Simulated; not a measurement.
A run. Input:

Input:
```yaml
crystal:
  lattice:
    - [0.0, 1.8768424842, 1.8768424842]
    - [1.8768424842, 0.0, 1.8768424842]
    - [1.8768424842, 1.8768424842, 0.0]
  atoms:
    - { symbol: Rh, position: [0.0, 0.0, 0.0] }
kpoints:
  mp_grid: { grid: [19, 19, 19] }
basis: { xc_grid: 2 }
hamiltonian:
  xc: lda
  pseudopotentials: { kind: paw }
scf:
  occupations: { method: gaussian, width: 0.1 }
relax:
  f_tol: 0.002
  max_steps: 60
  cell: { stress_tol: 0.015 }
output: { eigenvalues: true }
```

Output (shortened):

```
Pseudopotential: Rh, paw, valence charge 17
Functional definition: SPW92
Crystal: 1 atoms, lattice volume = 13.222 Å³
Basis set: ecut = 420 eV, 259 PW (Γ), exchange–correlation on 36×36×36 points (8 copies of the dense FFT grid, shifted against one another)
Bands: 13, of which v1, the nominal top of the filled ones, is band 9 counted from 1 (8 counted from 0)
Symmetry: 48 space group operations
Space group: Fm-3m (ITA 225), of the structure as read, at distance tolerance 2.4e-5 Å
k-points: 220 of 6859
SCF iter   1: F=—  HF=-6278.654711 eV  |F-HF|=—  |Δ(HF+E_count)|=         —  Δρ=1.06e-2  dr2=8.31e-3  ethr=1.77e-3  ⟨swp⟩=4.7  Hψ=15632  notcnv=0
preconditioner: auto → none
SCF iter   2: F=—  HF=-6278.652486 eV  |F-HF|=—  |Δ(HF+E_count)|=   2.23e-3  Δρ=4.74e-3  dr2=1.04e-3  ethr=4.89e-5  ⟨swp⟩=2.5  Hψ=5861  notcnv=0
SCF iter   3: F=—  HF=-6278.652233 eV  |F-HF|=—  |Δ(HF+E_count)|=   2.53e-4  Δρ=2.39e-3  dr2=1.30e-4  ethr=6.12e-6  ⟨swp⟩=2.6  Hψ=4344  notcnv=0
SCF iter   4: F=—  HF=-6278.652209 eV  |F-HF|=—  |Δ(HF+E_count)|=   2.36e-5  Δρ=1.19e-4  dr2=4.01e-7  ethr=7.62e-7  ⟨swp⟩=2.0  Hψ=3007  notcnv=0
SCF iter   5: F=—  HF=-6278.652210 eV  |F-HF|=—  |Δ(HF+E_count)|=   1.28e-6  Δρ=4.26e-5  dr2=4.46e-8  ethr=2.36e-9  ⟨swp⟩=2.3  Hψ=4413  notcnv=0
SCF iter   6: F=-6278.652210 eV  HF=-6278.652210 eV  |F-HF|=4.27e-10  |Δ(HF+E_count)|=   1.48e-8  Δρ=5.97e-6  dr2=8.19e-10  ethr=2.62e-10  ⟨swp⟩=3.4  Hψ=10076  notcnv=0
SCF 1 converged in 6 iterations: F = -6278.652210 eV  dr2 = 8.19e-10
relax step   1: F+E_penalty+E_count = -6278.65221022 eV  Δ(F+E_penalty+E_count) = +0.000e0 eV  max|allowed force component| = 0.000e0 eV/Å  Δτ_max = 0.0000 Å  P = +0.016 GPa  Ω = 13.222 Å³  (6 SCF iters, dr2 threshold 1.00e-7 eV, accepted)
Crystal: 1 atoms, lattice volume = 13.224 Å³
iter 1 solved again at ethr=3.14e-11 eV; its pass at ethr=3.10e-3 eV (dr2=5.34e-9 eV) is discarded
SCF iter   1: F=—  HF=-6278.652209 eV  |F-HF|=—  |Δ(HF+E_count)|=         —  Δρ=9.80e-6  dr2=6.17e-9  ethr=3.14e-11  ⟨swp⟩=2.0  Hψ=18439  notcnv=0
preconditioner: auto → none
SCF iter   2: F=—  HF=-6278.652209 eV  |F-HF|=—  |Δ(HF+E_count)|=   1.18e-9  Δρ=4.51e-6  dr2=7.12e-10  ethr=3.14e-11  ⟨swp⟩=2.3  Hψ=4151  notcnv=0
SCF iter   3: F=-6278.652209 eV  HF=-6278.652209 eV  |F-HF|=2.18e-11  |Δ(HF+E_count)|=  8.73e-11  Δρ=2.23e-6  dr2=1.17e-10  ethr=3.94e-12  ⟨swp⟩=3.9  Hψ=8167  notcnv=0
SCF 2 converged in 3 iterations: F = -6278.652209 eV  dr2 = 1.17e-10
relax step   2: F+E_penalty+E_count = -6278.65220949 eV  Δ(F+E_penalty+E_count) = +7.360e-7 eV  max|allowed force component| = 0.000e0 eV/Å  Δτ_max = 0.0000 Å  P = -0.012 GPa  Ω = 13.224 Å³  energy of the carried Pulay correction = -7.506e-7 eV  (3 SCF iters, …
Crystal: 1 atoms, lattice volume = 13.224 Å³
iter 1 solved again at ethr=1.14e-8 eV; its pass at ethr=3.10e-3 eV (dr2=1.94e-6 eV) is discarded
SCF iter   1: F=—  HF=-6278.652209 eV  |F-HF|=—  |Δ(HF+E_count)|=         —  Δρ=2.20e-6  dr2=1.12e-10  ethr=1.14e-8  ⟨swp⟩=3.1  Hψ=23983  notcnv=0
preconditioner: auto → none
SCF iter   2: F=—  HF=-6278.652209 eV  |F-HF|=—  |Δ(HF+E_count)|=  8.07e-10  Δρ=1.12e-6  dr2=2.95e-11  ethr=6.59e-13 (applied; sched 1.00e-12)  ⟨swp⟩=3.0  Hψ=5955  notcnv=0
SCF iter   3: F=—  HF=-6278.652209 eV  |F-HF|=—  |Δ(HF+E_count)|=  1.18e-11  Δρ=3.51e-7  dr2=1.27e-11  ethr=1.73e-13 (applied; sched 1.00e-12)  ⟨swp⟩=2.0  Hψ=4514  notcnv=0
SCF iter   4: F=-6278.652209 eV  HF=-6278.652209 eV  |F-HF|=9.09e-13  |Δ(HF+E_count)|=  3.64e-12  Δρ=4.73e-8  dr2=5.90e-14  ethr=1.00e-12  ⟨swp⟩=3.2  Hψ=11636  notcnv=0
SCF 3 converged in 4 iterations: F = -6278.652209 eV  dr2 = 5.90e-14
relax step   3: F+E_penalty+E_count = -6278.65220949 eV  Δ(F+E_penalty+E_count) = -2.728e-12 eV  max|allowed force component| = 0.000e0 eV/Å  Δτ_max = 0.0000 Å  P = -0.012 GPa  Ω = 13.224 Å³  stress off target by 1.24e-2 GPa  SCF on the basis re-selected at …
basis re-selected at this cell: Δ(F+E_penalty+E_count) = -2.728e-12 eV, ΔP = +0.000 GPa vs the last step
SCF converged after 4 iterations
Stability not checked: this state was not tested for a lower state beside it, because too few of the mixer's solves of this state at the end of the SCF gave a …
Free energy (F): -6278.652209 eV
Harris-Foulkes:  -6278.652209 eV  (|F-HF|=9.09e-13)
Internal energy: -6278.645550 eV  (E = F + TS)
E sigma→0 (E₀):  -6278.648880 eV
Entropy (-TS):   -0.006660 eV (-6.660 meV/atom)
Fermi energy:    23.202667 eV
--- Per-component energies (eV) ---
  E_band       = -73.269559
  E_kinetic    = 574.765854
  E_local      = -1520.247522  (includes V_loc(G=0)·N_el)
  E_nonlocal   = 360.191320
  E_hartree    = 532.502858
  E_xc         = -221.234745
  E_vxc        = -278.971425  (∫ρ·V_xc dr)
  E_paw        = -3463.834939  (= ΣΔE_a)
  E_vpaw       = -274.014230  (= ΣTr[D̂ρ^β])
  E_aug_tail   = 0.000724  (compensation charges beyond the density's cutoff)
  E_ewald      = -2541.411582
  E_core_change = 0.622482  (= ΣΔE_core)
  E_smearing   = -0.006660  (= −TS)
  E_closure    =  0.000000  (closes the sum)
  Σ components = -6278.652209   (vs F -6278.652209, Δ=0.00e0)
  [band-id]    e_kinetic+e_local+e_nonlocal+2·e_hartree+e_vxc+e_vpaw+e_augmentation_tail = -73.269563   (vs E_band -73.269559, Δ=-3.81e-6)
--- Forces (eV/Å), atoms counted from 1 ---
  atom   1  Rh     0.00000000     0.00000000     0.00000000
  max |Σ_I F_I| component: 0.0 eV/Å
--- Stress (GPa, compression-positive) ---
       -0.012356       0.000000       0.000000
        0.000000      -0.012356       0.000000
        0.000000       0.000000      -0.012356
  P = ⅓ Tr σ = -0.0124 GPa (-0.124 kbar)
--- Band table (eV; the first three rows and the last of 220) ---
  k-point 0: bands = ["-55.6464", "-23.1198", "-23.1198", "-23.1198", "14.8645", "19.9073", "19.9073", "19.9073", "22.1634", "22.1634", "38.9460", "44.4345", "44.4345"]
  k-point 1: bands = ["-55.6428", "-23.1436", "-23.1229", "-23.1229", "14.9811", "19.8538", "19.9543", "19.9543", "22.1362", "22.1362", "39.1200", "43.8486", "44.6066"]
  k-point 2: bands = ["-55.6323", "-23.2121", "-23.1321", "-23.1321", "15.3165", "19.7176", "20.0793", "20.0793", "22.0747", "22.0747", "39.5963", "42.5683", "45.1118"]
  k-point 219: bands = ["-55.4676", "-23.6934", "-23.6609", "-23.4323", "17.8721", "18.9184", "19.3893", "21.9359", "24.2243", "32.7840", "32.9174", "34.9521", "36.5066"]
--- Relaxed structure (2 steps of the walk, 2 accepted, 1 SCFs on fresh bases) ---
  F+E_penalty+E_count = -6278.65220949 eV   max|allowed force component| = 0.000e0 eV/Å   (the final SCF, on the basis selected at the relaxed cell)
  cell:  # Å, volume = 13.2237 Å³
    - [0.0, 1.8768990813415842, 1.8768990813415842]
    - [1.8768990813415842, 0.0, 1.8768990813415842]
    - [1.8768990813415842, 1.8768990813415842, 0.0]
  atoms:
    - { symbol: Rh, position: [0.0, 0.0, 0.0] }
```

Cost: roughly 7 core-seconds on shared cores.

Symmetry was held in the LDA relaxation. The run is not spin-polarised. Spin–orbit coupling is left out wherever it is not named.

Potentials: the later of the program's two PAW sets.

The program is a plane-wave DFT code.
